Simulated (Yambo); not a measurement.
Yambo run on Zn₂SeS (space group P-4m2, No. 115). The wavefunctions are PBE (stringent potentials; pw.x of Quantum ESPRESSO, ONCV potentials, scalar-relativistic) ones on a 4×4×2 mesh (35 occupied bands); a = b = 3.8857 Å, c = 5.4890 Å, α = β = γ = 90.00°.

Yambo input:

```
rim_cut
gw0
dyson
el_el_corr
HF_and_locXC
cohsex
em1s
RandQpts= 1000000
RandGvec= 1 Ry
EXXRLvcs= 104 Ry
VXCRLvcs= 416 Ry
Chimod= "HARTREE"
% BndsRnXs
 18 | 293 |
%
NGsBlkXs= 12 Ry
% LongDrXs
 1.0 | 1.0 | 1.0 |
%
ExtendOut
% QPkrange
 1 | 1 | 35 | 36 |
%
```

k points by index: 1 = Γ.

Table of the .qp output:

```
#    K-point    Band    Eo [eV]    E [eV]    E-Eo [eV]    Vxc [eV]    Vnlxc [eV]    Sc|Eo [eV]    Re(Z)    Im(Z)
#
    1    35    0.000000    -2.881056    -2.881056    -17.06920    -19.92546    -0.024790    1.000000    0.000000
    1    36    1.690007    0.234603    -1.455404    -12.10774    -8.056143    -5.507002    1.000000    0.000000
```
(The two width columns are left out.) Convergence of these settings isn't established.

Spin-orbit coupling is not included.

Geometry relaxed with PBEsol.

The structure is a Materials Project entry; no match was found in the copy of COD used, and its stability was not checked.
